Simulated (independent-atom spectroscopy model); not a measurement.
## Neutron scattering length density of Sm₂Ga₈Co

Material: Sm₂Ga₈Co, density 7.324 g/cm³ (from a DFT-relaxed cell). Computed from tabulated neutron scattering lengths and cross sections; absorption goes as the wavelength, and magnetic scattering is left out. The compound holds a resonant absorber, so the scattering length and the 1/v rule are uncertain.

Wavelength 1.798 Å.

```
Scattering length density                                : 2.92 × 10⁻⁶ Å⁻²
Absorption coefficient                                   : 57.2 cm⁻¹
Incoherent coefficient                                   : 0.404 cm⁻¹
N × coherent cross section (no crystal structure)        : 0.265 cm⁻¹
1/e length, absorption and incoherent                    : 0.174 mm
X-ray scattering length density at Cu Kα (rₑNΣf₁, Henke) : 50.8 × 10⁻⁶ Å⁻²
```
